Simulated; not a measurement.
Input file of a DFT run on Ra2HN with the program:

```yaml
crystal:
  lattice:
    - [2.0676451905, 1.1937555074, 7.1816295455]
    - [-2.0676451905, 1.1937555074, 7.1816295455]
    - [0.0, -2.3875110145, 7.1816295456]
  atoms:
    - { symbol: Ra, position: [0.2386582322, 0.2386582322, 0.2386582322] }
    - { symbol: Ra, position: [0.7613417678, 0.7613417678, 0.7613417678] }
    - { symbol: H, position: [0.0, 0.0, 0.0] }
    - { symbol: "N", position: [0.5, 0.5, 0.5] }
basis:
  ecutwfc: 600
  ecutrho_ratio: 5
kpoints:
  mp_grid: { grid: [6, 6, 6] }
hamiltonian:
  xc: pbe
scf:
  occupations: { method: gaussian, width: 0.05 }
output:
  forces: true
  stress: true
  eigenvalues: true
relax:
  f_tol: 0.04
  max_steps: 40
  cell: { stress_tol: 0.4, fix: [volume] }
```

This is a trial structure made by placing the elements on a prototype's sites, so it needn't be the stable form.

The output:

```
Pseudopotentials: kind: paw
Pseudopotential: Ra, paw, valence charge 20, recommended cutoff 540 eV (normal), Ra.paw
Pseudopotential: H, paw, valence charge 1, recommended cutoff 420 eV (normal), H.paw
Pseudopotential: N, paw, valence charge 5, recommended cutoff 420 eV (normal), N.paw
Crystal: 4 atoms, lattice volume = 106.357 Å³
Basis set: ecut = 600 eV, 3545 PW (Γ), FFT grids on a1−a3, a2−a3, a3, exchange–correlation on 80×80×144 points (8 copies of the dense FFT grid, shifted against one another)
Bands: 28, of which v1, the nominal top of the filled ones, is band 23 counted from 1 (22 counted from 0)
Symmetry: 12 space group operations
Space group: R-3m (ITA 166), of the structure as read, at distance tolerance 4.7e-5 Å
k-points: 32 of 216
Initial density: superposition of atomic densities (chi_scale 0.1, normalization cell, long waves kept (reshape's long-wave potential 0.18 eV rms))
Initial wavefunctions: pseudopotential atomic-orbital guess
Functional: x = pbe(κ = 0.804, μ = 0.21951), c = pbe(β = 0.06672)
```

SCF trace (energy estimate counted from the last row; the run made several SCF loops, for ionic steps, more bands or searches for a lower state, numbered loop.iteration):
```
iteration   ΔE (eV)  density residual (eV)
      1.1    -0.287                 1.60e0
      1.2    -0.023                4.76e-1
      1.3     0.020                1.92e-2
      1.4     0.007                2.41e-3
      1.5   4.8e-03                6.20e-5
      1.6   4.7e-03                7.81e-6
      1.7   4.7e-03                7.85e-7
      1.8   4.7e-03                5.94e-8
      2.1     0.065                5.10e-1
      2.2     0.094                2.24e-1
      2.3     0.129                7.67e-3
      2.4     0.129                6.49e-4
      2.5     0.129                5.62e-5
        …         …                      …
      3.9   1.0e-06               3.28e-10
      4.1  -6.4e-05                1.11e-8
      4.2     0.000                1.54e-8
      4.3     0.000                1.28e-9
```

```
SCF converged after 3 iterations
Free energy (F): -31117.509366 eV
E sigma→0 (E₀):  -31117.509366 eV
Fermi energy:    10.264629 eV
--- Forces (eV/Å), atoms counted from 1 ---
  atom   1  Ra     0.00000000     0.00000000    -0.01033996
  atom   2  Ra     0.00000000     0.00000000     0.01033996
  atom   3  H      0.00000000     0.00000000     0.00000000
  atom   4  N      0.00000000     0.00000000     0.00000000
--- Stress (GPa, compression-positive) ---
        0.048989       0.000000       0.000000
        0.000000       0.048989       0.000000
        0.000000       0.000000      -0.107445
  P = ⅓ Tr σ = -0.0032 GPa (-0.032 kbar)
--- Band table (eV; the first three rows and the last of 32) ---
  k-point 0: bands = ["-53.2297", "-53.2296", "-53.2259", "-53.2259", "-53.2255", "-53.2255", "-53.2138", "-53.2138", "-53.2138", "-53.2138", "-19.3562", "-19.2479", "-2.9562", "-0.7004", "-0.7004", "-0.6366", "-0.5641", "-0.5641", "0.0210", "6.7344", "8.0201", "9.0728", "9.0728", "12.4711", "12.6505", "13.5542", "13.5542", "13.6632"]
  k-point 1: bands = ["-53.2296", "-53.2295", "-53.2259", "-53.2258", "-53.2255", "-53.2255", "-53.2139", "-53.2138", "-53.2138", "-53.2138", "-19.3311", "-19.2365", "-2.8938", "-1.1663", "-0.9946", "-0.8018", "-0.6455", "-0.6104", "0.3487", "6.7782", "8.4876", "9.1941", "9.3072", "12.1053", "12.5093", "13.0784", "13.4755", "13.8236"]
  k-point 2: bands = ["-53.2295", "-53.2295", "-53.2258", "-53.2257", "-53.2256", "-53.2254", "-53.2139", "-53.2138", "-53.2138", "-53.2137", "-19.2762", "-19.2176", "-2.9146", "-1.6487", "-1.3505", "-0.9787", "-0.7728", "-0.7171", "0.3402", "7.1198", "8.9237", "9.3742", "9.3743", "11.4490", "12.4207", "12.9486", "13.6892", "14.3766"]
  k-point 31: bands = ["-53.2297", "-53.2296", "-53.2259", "-53.2259", "-53.2255", "-53.2255", "-53.2138", "-53.2138", "-53.2138", "-53.2138", "-19.3441", "-19.2605", "-2.8252", "-1.0702", "-0.6781", "-0.6781", "-0.5876", "-0.5876", "0.2995", "6.6780", "8.7403", "9.0894", "9.0894", "10.6950", "12.8664", "13.6428", "13.6428", "13.8936"]
--- Relaxed structure (3 steps of the walk, 2 accepted, 1 SCFs on fresh bases) ---
  F+E_penalty+E_count = -31117.50936552 eV   max|allowed force component| = 1.034e-2 eV/Å   (the final SCF, on the basis selected at the relaxed cell)
  cell:  # Å, volume = 106.3569 Å³
    - [2.07226, 1.19642, 7.14967]
    - [-2.07226, 1.19642, 7.14967]
    - [0.00000, -2.39284, 7.14967]
  atoms:
    - { symbol: Ra, position: [0.23981, 0.23981, 0.23981] }
    - { symbol: Ra, position: [0.76019, 0.76019, 0.76019] }
    - { symbol: H, position: [0.00000, 0.00000, 0.00000] }
    - { symbol: N, position: [0.50000, 0.50000, 0.50000] }
```

In short (PBE): energy lowered by 1.2 meV/atom, pressure 0.0 GPa, gap on the mesh 0.86 eV.

Kohn–Sham gaps of semilocal functionals lie under measured ones, often by a third or more. These numbers lack spin–orbit coupling. The k-mesh is coarse, so small energy differences aren't converged.

The PBE fixed-volume relaxation behind this (4 atoms in its input) took 9.3 s of wall time on 2 threads (processor not recorded). The program was a development build.
